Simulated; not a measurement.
A starting guess for Al2O3:

```xyz
10
Lattice="2.3803 1.3743 4.3316 -2.3803 1.3743 4.3316 0.0000 -2.7486 4.3316" Properties=species:S:1:pos:R:3 pbc="T T T"
Al     0.0000     0.0000     4.5762
Al     0.0000     0.0000     1.9211
Al     0.0000     0.0000     8.4185
Al     0.0000     0.0000    11.0736
O     -0.9231     1.3743     7.5802
O     -0.7286    -1.4866     7.5802
O      1.6517     0.1123     7.5802
O      0.9231    -1.3743     5.4145
O      0.7286     1.4866     5.4145
O     -1.6517    -0.1123     5.4145
```

Question: What pressure and largest force component does DFT-PBEsol with PAW potentials find here?

Answer: 1.7 GPa and 0.03 eV/Å.

Question: Cell and atoms are relaxed under the start's symmetry. What changes?

Answer: The volume grows by 0.7 % and the energy changes by 0 meV/atom; space group R-3c. Structure at the end of this first relaxation, on a 6×6×6 k-mesh:
```xyz
10
Lattice="2.3869 1.3781 4.3383 -2.3869 1.3781 4.3383 0.0000 -2.7561 4.3383" Properties=species:S:1:pos:R:3 pbc="T T T"
Al     0.0000     0.0000     4.5821
Al     0.0000     0.0000     1.9254
Al     0.0000     0.0000     8.4329
Al     0.0000     0.0000    11.0896
O     -0.9267     1.3781     7.5921
O     -0.7301    -1.4916     7.5921
O      1.6568     0.1135     7.5921
O      0.9267    -1.3781     5.4229
O      0.7301     1.4916     5.4229
O     -1.6568    -0.1135     5.4229
```

Symmetry was held in the PBEsol relaxation.

Potentials: the later of the program's two PAW sets.
